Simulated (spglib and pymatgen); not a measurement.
Simulated powder pattern, Co Kα, λ = 1.79026 Å (kinematic, ideal powder, no thermal factors, no anomalous dispersion; the 14 strongest lines at most, above 1 %, up to 2θ = 90°):

```
2θ (°)  I/Imax (%)
------  ----------
26.03           46
27.86           37
29.59          100
38.49           24
45.91           40
50.37           42
54.56           35
55.57           18
70.51           16
74.86           15
76.57          8.0
79.96           11
84.99          7.1
88.31           18
```

### Question
Which structure gives this pattern?
(A) HgTe, F-43m (No. 216), a = b = c = 6.5800 Å, α = β = γ = 90.00°
(B) MgTe, F-43m (No. 216), a = b = c = 6.4640 Å, α = β = γ = 90.00°
(C) MgTe, P6₃mc (No. 186), a = b = 4.5902 Å, c = 7.4378 Å, α = β = 90.00°, γ = 120.00°
(D) Mg2Si, Fm-3m (No. 225), a = b = c = 6.3396 Å, α = β = γ = 90.00°

### Answer
C, MgTe, P6₃mc (No. 186), a = b = 4.5902 Å, c = 7.4378 Å, α = β = 90.00°, γ = 120.00°

Other candidates: HgTe, DFT-relaxed, Materials Project mp-2730; Mg2Si, DFT-relaxed, Materials Project mp-1367; MgTe, DFT-relaxed, Materials Project mp-13033.

Structure: Materials Project mp-1039, relaxed with DFT. (spglib and pymatgen; tolerance 0.01 Å.)
